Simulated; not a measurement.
An unnamed-code run. Input:

Unnamed-code input:
```yaml
crystal:
  lattice:
    - [3.7937533523, 0.0, 0.0]
    - [0.0, 3.7937533523, 0.0]
    - [0.0, 0.0, 3.7937533523]
  atoms:
    - { symbol: Bi, position: [0.5, 0.5, 0.5], spin: 0.0 }
    - { symbol: Fe, position: [0.0, 0.0, 0.0], spin: 2.33 }
    - { symbol: O, position: [0.0, 0.0, 0.5], spin: 0.1 }
    - { symbol: O, position: [0.0, 0.5, 0.0], spin: 0.1 }
    - { symbol: O, position: [0.5, 0.0, 0.0], spin: 0.1 }
kpoints:
  mp_grid: { grid: [11, 11, 11] }
  band_path:
    path:
      - [[0.0, 0.0, 0.0], [0.0, 0.5, 0.0], [0.5, 0.5, 0.0], [0.0, 0.0, 0.0], [0.5, 0.5, 0.5], [0.0, 0.5, 0.0]]  # Γ-X-M-Γ-R-X
      - [[0.5, 0.5, 0.5], [0.5, 0.5, 0.0]]  # R-M
    npoints: 18
basis: { xc_grid: 2 }
hamiltonian:
  xc: pbesol
  pseudopotentials: { paw: { folder: ./paw }, kind: paw }
magnetization: { spin_polarized: true }
scf:
  n_extra_bands: 11
  convergence: { dr2_threshold: 0.0000000001 }
  occupations: { method: gaussian, width: 0.05 }
checkpoint: { write: metal.run }
output:
  forces: true
  stress: true
  eigenvalues: true
  cutoff_correction: 700 eV
  dos:
    e_range: [-15.0, 12.0]
    de: 0.05
    nscf_kmesh: { grid: [16, 16, 16] }
    projected: { site_lists: { cell: [Bi, Fe, O] } }
```

Output (shortened):

```
Pseudopotentials: kind: paw
Pseudopotential: Bi, paw, valence charge 15
Pseudopotential: Fe, paw, valence charge 16
Pseudopotential: O, paw, valence charge 6
Functional definition: PBEsol
Crystal: 5 atoms, lattice volume = 54.602 Å³
Basis set: ecut = 420 eV, 1045 PW (Γ), exchange–correlation on 54×54×54 points (8 copies of the dense FFT grid, shifted against one another)
Bands: 36, of which v1, the nominal top of the filled ones, is band 25 counted from 1 (24 counted from 0)
Symmetry: 48 space group operations
Space group: Pm-3m (ITA 221), of the structure as read, at distance tolerance 3.8e-5 Å
k-points: 56 of 1331
PAW frozen core: Bi, regenerated for the run's functional, and the local potential with it
PAW frozen core: Fe, regenerated for the run's functional, and the local potential with it
PAW frozen core: O, regenerated for the run's functional, and the local potential with it
Initial density: superposition of atomic densities (chi_scale 0.1, normalization cell, long waves kept (reshape's long-wave potential 0.01 eV rms))
Starting moments: Σ|m| = 2.63 μB on 4 of 5 sites
Initial wavefunctions: pseudopotential atomic-orbital guess
Eigensolver: davidson
Functional: x = pbesol(κ = 0.804, μ = 0.12345679012345678), c = pbesol(β = 0.046)
SCF iter   1: F=—  HF=-18369.307620 eV  |F-HF|=—  |Δ(HF+E_count)|=         —  Δρ=6.57e-2 (↑6.57e-2 ↓4.89e-2)  dr2=6.22e0  dr2_m=1.15e-1  M=2.556 μB ∫|m|=2.586 μB  β_m=0.30  ethr=3.10e-3  ⟨swp⟩=5.5  Hψ=15771  notcnv=0  defer=73
Mixer restart at iter 1: flushing history
all-band conjugate gradients solve this SCF's bands
preconditioner: auto → Kerker (q_TF=auto, 2.680 Å⁻¹)
spin=Collinear: Kerker preconditioning applied to the charge; magnetization (m = ρ↑ − ρ↓) channel mixes plain (no charge-response kernel on spin).
SCF iter   2: F=—  HF=-18370.712785 eV  |F-HF|=—  |Δ(HF+E_count)|=    1.41e0  Δρ=3.26e-2 (↑3.26e-2 ↓2.26e-2)  dr2=1.59e0  dr2_m=6.85e-2  M=2.590 μB ∫|m|=2.625 μB  β_m=0.40  ethr=3.10e-3  ⟨swp⟩=2.9  Hψ=7847  notcnv=0  defer=618
SCF iter   3: F=—  HF=-18372.856623 eV  |F-HF|=—  |Δ(HF+E_count)|=    2.14e0  Δρ=1.71e-2 (↑1.71e-2 ↓1.50e-2)  dr2=8.32e-1  dr2_m=1.69e-2  M=2.583 μB ∫|m|=2.629 μB  β_m=0.70  ethr=3.10e-3  ⟨swp⟩=2.0  Hψ=5377  notcnv=0  defer=619
SCF iter   4: F=—  HF=-18373.860947 eV  |F-HF|=—  |Δ(HF+E_count)|=    1.00e0  Δρ=1.19e-2 (↑1.09e-2 ↓1.19e-2)  dr2=5.07e-1  dr2_m=5.31e-3  M=2.590 μB ∫|m|=2.645 μB  β_m=0.85  ethr=1.70e-3  ⟨swp⟩=2.0  Hψ=5273  notcnv=0  defer=618
SCF iter   5: F=—  HF=-18373.907553 eV  |F-HF|=—  |Δ(HF+E_count)|=   4.66e-2  Δρ=5.90e-3 (↑4.71e-3 ↓5.90e-3)  dr2=6.59e-2  dr2_m=3.68e-3  M=2.628 μB ∫|m|=2.691 μB  β_m=0.91  ethr=1.04e-3  ⟨swp⟩=2.2  Hψ=5434  notcnv=0  defer=619
SCF iter   6: F=—  HF=-18373.928493 eV  |F-HF|=—  |Δ(HF+E_count)|=   2.09e-2  Δρ=1.15e-3 (↑8.90e-4 ↓1.15e-3)  dr2=2.56e-3  dr2_m=1.56e-4  M=2.633 μB ∫|m|=2.704 μB  β_m=0.96  ethr=1.34e-4  ⟨swp⟩=2.3  Hψ=6180  notcnv=0  defer=619
SCF iter   7: F=—  HF=-18373.929277 eV  |F-HF|=—  |Δ(HF+E_count)|=   7.84e-4  Δρ=4.17e-4 (↑4.17e-4 ↓2.12e-4)  dr2=2.31e-4  dr2_m=1.63e-5  M=2.636 μB ∫|m|=2.708 μB  β_m=0.98  ethr=5.23e-6  ⟨swp⟩=2.2  Hψ=7118  notcnv=0  defer=619
SCF iter   8: F=—  HF=-18373.929241 eV  |F-HF|=—  |Δ(HF+E_count)|=   3.55e-5  Δρ=9.58e-5 (↑9.58e-5 ↓9.22e-5)  dr2=1.88e-5  dr2_m=5.92e-8  M=2.637 μB ∫|m|=2.710 μB  β_m=0.99  ethr=4.71e-7  ⟨swp⟩=2.2  Hψ=5306  notcnv=0  defer=619
SCF iter  14: F=-18373.928999 eV  HF=-18373.928999 eV  |F-HF|=0.00e0  |Δ(HF+E_count)|=  1.09e-11  Δρ=4.06e-8 (↑4.06e-8 ↓3.91e-8)  dr2=2.14e-12  dr2_m=1.32e-13  M=2.638 μB ∫|m|=2.710 μB  ethr=1.00e-12  ⟨swp⟩=9.1  Hψ=19626  notcnv=0
SCF 1 converged in 14 iterations: F = -18373.928999 eV  dr2 = 2.14e-12
NSCF: frozen V_eff on 110 k-points
NSCF: frozen V_eff on 165 k-points
SCF converged after 14 iterations
Magnetization: 2.6378 μB (25.8189 up, 23.1811 down)
Absolute magnetization: 2.7147 μB (∫|ρ↑−ρ↓|, with the PAW one-centre terms)
Spin contamination: 0.0474 ħ² per cell (⟨S²⟩ above its minimum at these occupations)
Per-site moments (μB) at R_I (Å): [(0.0038862452139057776, 1.1065678476437177), (2.192312849177674, 0.7824616289118751), (0.06442558368058253, 0.7824616289118751), (0.06442558368058295, 0.7824616289118751), (0.06442558368058279, 0.7824616289118751)]
Free energy (F): -18373.928999 eV
Harris-Foulkes:  -18373.928999 eV  (|F-HF|=0.00e0)
Internal energy: -18373.926697 eV  (E = F + TS)
E sigma→0 (E₀):  -18373.927848 eV
Entropy (-TS):   -0.002302 eV (-0.460 meV/atom)
Estimated correction to a cutoff of 700 eV: -0.017768 eV
Fermi energy:    14.819564 eV
--- Per-component energies (eV) ---
  E_band       = -257.488605
  E_kinetic    = 1081.571789
  E_local      = -4436.342702  (includes V_loc(G=0)·N_el)
  E_nonlocal   = 860.447536
  E_hartree    = 1759.529160
  E_xc         = -474.379008
  E_vxc        = -547.174288  (∫ρ·V_xc dr)
  E_paw        = -12322.411175  (= ΣΔE_a)
  E_vpaw       = -735.050971  (= ΣTr[D̂ρ^β])
  E_aug_tail   = 0.001778  (compensation charges beyond the density's cutoff)
  E_ewald      = -4842.718935
  E_core_change = 0.374860  (= ΣΔE_core)
  E_smearing   = -0.002302  (= −TS)
  E_closure    = 0.000000  (closes the sum)
  Σ components = -18373.928999   (vs F -18373.928999, Δ=0.00e0)
  [band-id]    e_kinetic+e_local+e_nonlocal+2·e_hartree+e_vxc+e_vpaw+e_augmentation_tail = -257.488538   (vs E_band -257.488605, Δ=6.71e-5)
--- Forces (eV/Å), atoms counted from 1 ---
  atom   1  Bi     0.00000000     0.00000000     0.00000000
  atom   2  Fe     0.00000000     0.00000000     0.00000000
  atom   3  O      0.00000000     0.00000000     0.00000000
  atom   4  O      0.00000000     0.00000000     0.00000000
  atom   5  O      0.00000000     0.00000000     0.00000000
  max |Σ_I F_I| component: 0.0 eV/Å
--- Stress (GPa, compression-positive) ---
       -0.002302       0.000000       0.000000
        0.000000      -0.002302       0.000000
        0.000000       0.000000      -0.002302
  P = ⅓ Tr σ = -0.0023 GPa (-0.023 kbar)
  The stress holds the Pulay correction. Without it, at fixed plane waves, as pw.x and ABINIT print it: P = -0.5033 GPa
  The stress includes an estimate of the error left by incomplete SCF convergence (largest component -0.0001 GPa).
--- Band table (eV; the first three rows and the last of 112) ---
  k-point 0 ↑: bands = ["-74.4314", "-40.6188", "-40.6188", "-40.6188", "-9.5540", "-9.5540", "-9.4507", "-9.4507", "-9.4507", "-6.2179", "-3.8669", "-3.8669", "4.2381", "7.6011", "7.6011", "7.6011", "11.0749", "11.0749", "11.0749", "11.4928", "11.4928", "11.4928", "11.5532", "11.5532", "11.5532", "12.9150", "12.9150", "19.1960", "19.1960", "19.1960", "21.9819", "21.9819", "23.5544", "27.3719", "27.3719", "27.3719"]
  k-point 1 ↑: bands = ["-74.4314", "-40.6190", "-40.6188", "-40.6188", "-9.5519", "-9.5484", "-9.4528", "-9.4528", "-9.4505", "-6.1682", "-3.8885", "-3.8693", "4.0912", "7.6471", "7.6471", "7.7237", "10.7769", "10.7769", "11.0407", "11.1917", "11.4247", "11.4247", "11.4931", "11.9277", "11.9277", "12.9151", "13.3454", "18.6261", "19.0678", "19.0678", "22.1287", "22.4542", "23.7755", "27.4128", "27.4621", "27.4621"]
  k-point 2 ↑: bands = ["-74.4314", "-40.6195", "-40.6188", "-40.6188", "-9.5464", "-9.5336", "-9.4585", "-9.4585", "-9.4501", "-6.0240", "-3.9585", "-3.8759", "3.7627", "7.7811", "7.7811", "7.8872", "10.3043", "10.3043", "10.8043", "10.9520", "11.4673", "11.4673", "11.4940", "12.3707", "12.3707", "12.9151", "14.0400", "17.5050", "18.7388", "18.7388", "22.5407", "23.2773", "24.4593", "27.5368", "27.6716", "27.6716"]
  k-point 55 ↓: bands = ["-71.6576", "-37.9204", "-37.9204", "-37.9204", "-9.5434", "-9.5428", "-9.5428", "-9.4259", "-9.4259", "-3.8900", "-3.8404", "-3.8404", "3.7942", "6.5126", "6.5295", "6.5295", "6.7905", "8.4816", "8.4816", "12.5172", "12.5172", "12.5349", "15.1176", "15.1521", "15.1521", "18.7424", "18.8798", "18.8798", "18.9001", "18.9001", "24.0721", "24.0721", "24.0991", "28.6142", "30.3177", "30.3177"]
  band table: 36 of 36 bands, residual norms ≤ 1.0e-3 eV
```

Cost: roughly 50 core-seconds on shared cores.

The start of the workflow was typed in or built on a structure type; neither database checked (COD, Materials Project) lists it. It is not the phase usual at ambient conditions (space group No. 161). The cell was relaxed with PBEsol under the symmetry of its start; its stability against distortions is not shown here. Spin order of the final state: ferromagnetic, chosen from 4 collinear starts compared on coarse meshes (ties went to the first, and starts can fall back to one state), not a proven ground state. No Hubbard U is applied. The compound may be a true metal, but semilocal functionals without U, or a wrong spin order, can also close a gap. Scalar-relativistic: spin–orbit coupling is off unless named, which matters more the heavier the elements.

Potentials: the earlier of the program's two PAW sets. The files were generated under PBE; for other functionals the program regenerates the frozen cores, and for LDA and PBEsol the local potential too.

The unnamed code is a plane-wave DFT program.
